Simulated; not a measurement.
An input:

Input:
```yaml
crystal:
  lattice:
    - [0.0, 3.304375974, 3.304375974]
    - [3.304375974, 0.0, 3.304375974]
    - [3.304375974, 3.304375974, 0.0]
  atoms:
    - { symbol: K, position: [0.0, 0.0, 0.0] }
    - { symbol: Br, position: [0.5, 0.5, 0.5] }
kpoints:
  mp_grid: { grid: [7, 7, 7] }
  band_path:
    path:
      - [[0.0, 0.0, 0.0], [0.5, 0.0, 0.5], [0.625, 0.25, 0.625]]  # Γ-X-U
      - [[0.375, 0.375, 0.75], [0.0, 0.0, 0.0], [0.5, 0.5, 0.5], [0.5, 0.25, 0.75], [0.5, 0.0, 0.5]]  # K-Γ-L-W-X
      - [VBM, CBM]
    npoints: 18
hamiltonian:
  xc: r2scan
  pseudopotentials: { kind: paw }
scf:
  n_extra_bands: 8
  convergence: { dr2_threshold: 0.0000000001 }
  occupations: { method: fixed }
checkpoint: { write: static.run }
output:
  forces: true
  stress: true
  eigenvalues: true
  cutoff_correction: 700 eV
  dos:
    e_range: [-15.0, 12.0]
    de: 0.05
    nscf_kmesh: { grid: [11, 11, 11] }
    projected: { site_lists: { cell: [Br, K] } }
```

**Question.** How many symmetry operations and irreducible k-points will the run report?

**Answer.** 48 operations, 20 of 343 k-points.

**Question.** With a cutoff of 500 eV, how many plane waves at Γ?

**Answer.** 1837.

It took about 11 core-seconds (a rough figure) on shared server cores.

Space group Fm-3m (rock salt). The cell was relaxed with r²SCAN under the symmetry of its start; phonons on a q-mesh show no instability.

Potentials: the later of the program's two PAW sets.

The program is a plane-wave DFT code.
